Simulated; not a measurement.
Q: Be$_{2}$B (fluorite or antifluorite type, Fm-3m) is relaxed with DFT-PBE with PAW potentials. What lattice parameters of the conventional cell result?

A: a = 4.569 Å.

Q: Is it a metal or does it have a gap at this level?

A: No gap at this level.

The workflow started from an entry of the Crystallography Open Database (COD). Whether it is the stable phase at ambient conditions was not checked. Symmetry was held in the PBE relaxation; whether a distortion lowers the energy is not shown.

Potentials: the later of the program's two PAW sets.
